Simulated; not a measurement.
# Cs₂ZnH₄, one structure, two calculations

Cell: a computed structure from the Materials Project (it need not be an observed phase).

```yaml
crystal:
  lattice:
    - [8.69596, 0.00000, 0.00000]
    - [0.00000, 6.37469, 0.00000]
    - [0.00000, 0.00000, 11.14103]
  atoms:
    - { symbol: Cs, position: [0.16185, 0.25000, 0.59341] }
    - { symbol: Cs, position: [0.66185, 0.25000, 0.90659] }
    - { symbol: Cs, position: [0.83815, 0.75000, 0.40659] }
    - { symbol: Cs, position: [0.33814, 0.75000, 0.09341] }
    - { symbol: Cs, position: [0.48734, 0.25000, 0.31137] }
    - { symbol: Cs, position: [0.98735, 0.25000, 0.18863] }
    - { symbol: Cs, position: [0.51265, 0.75000, 0.68863] }
    - { symbol: Cs, position: [0.01265, 0.75000, 0.81137] }
    - { symbol: Zn, position: [0.24326, 0.25000, 0.91560] }
    - { symbol: Zn, position: [0.74326, 0.25000, 0.58440] }
    - { symbol: Zn, position: [0.75674, 0.75000, 0.08440] }
    - { symbol: Zn, position: [0.25674, 0.75000, 0.41560] }
    - { symbol: H, position: [0.31382, 0.46448, 0.84815] }
    - { symbol: H, position: [0.81382, 0.03552, 0.65185] }
    - { symbol: H, position: [0.68618, 0.96448, 0.15185] }
    - { symbol: H, position: [0.18618, 0.53552, 0.34815] }
    - { symbol: H, position: [0.68618, 0.53552, 0.15185] }
    - { symbol: H, position: [0.18618, 0.96448, 0.34815] }
    - { symbol: H, position: [0.31382, 0.03552, 0.84815] }
    - { symbol: H, position: [0.81382, 0.46448, 0.65185] }
    - { symbol: H, position: [0.05194, 0.25000, 0.90607] }
    - { symbol: H, position: [0.55194, 0.25000, 0.59393] }
    - { symbol: H, position: [0.94806, 0.75000, 0.09393] }
    - { symbol: H, position: [0.44806, 0.75000, 0.40607] }
    - { symbol: H, position: [0.80362, 0.25000, 0.44090] }
    - { symbol: H, position: [0.30362, 0.25000, 0.05910] }
    - { symbol: H, position: [0.19638, 0.75000, 0.55910] }
    - { symbol: H, position: [0.69638, 0.75000, 0.94090] }
```

Atom numbers follow the list; atoms alike are taken as one site, whose name carries the number of the first.

First run. Computed with an electronic-structure code: DFT, PBE, plane waves and PAW, scalar-relativistic, 420 eV cutoff, Γ-centred 4×5×3 k-points, Fermi–Dirac smearing 0.02 eV.

| site | atom | V_zz (10²¹ V/m²) | η |
| --- | --- | --- | --- |
| Cs1 | 1 | 2.47 | 0.15 |
| Cs5 | 5 | -1.04 | 0.22 |
| Zn | 9 | -0.75 | 0.95 |
| H13 | 13 | 0.65 | 0.02 |
| H21 | 21 | 0.66 | 0.02 |
| H25 | 25 | 0.62 | 0.02 |

Second run. The same atoms and settings, except that the functional is r2SCAN and the cutoff is 500 eV.

Task: Given the first result, estimate the second.

Result: 

```
site  atom   V_zz     η  change of V_zz
 Cs1     1   2.61  0.13           +0.14
 Cs5     5  -1.06  0.10           -0.02
  Zn     9   0.73  0.95               –
 H13    13   0.64  0.02           -0.01
 H21    21   0.65  0.02           -0.01
 H25    25   0.61  0.02           -0.01
```

The largest change of V_zz along a kept axis is on Cs1, from 2.47 to 2.61. In per cent, |V_zz| changes by +2 to +5 on Cs, -2 to -1 on H (all sites that start above 0.5, bar those whose gradient vanishes or changes sign or whose main axis turns by over 40°). On Zn the largest principal value lies along another axis in the second run, so the two V_zz can't be compared directly.

Without spin–orbit coupling (the program notes it for Cs) the gradients can shift by some per cent, and by up to a factor of two, as the program warns.
For the second run: With these PAW files V_zz is typically within 2 to 3 % of all-electron values, but misses above 10 % occur on Zn.

Cost: of two timed runs behind this (inputs of 28 atoms), the shorter took 52 s of wall time and the longer 1.7 min, on one thread of Intel Xeon 6975P-C (Granite Rapids). Launch command: `dft run input.yaml --threads 1 --pin off --max-ram 2560MiB --backend cpu --events-out ev --progress --plain --runs-dir out`. The hosts were shared, and the program was a development build.
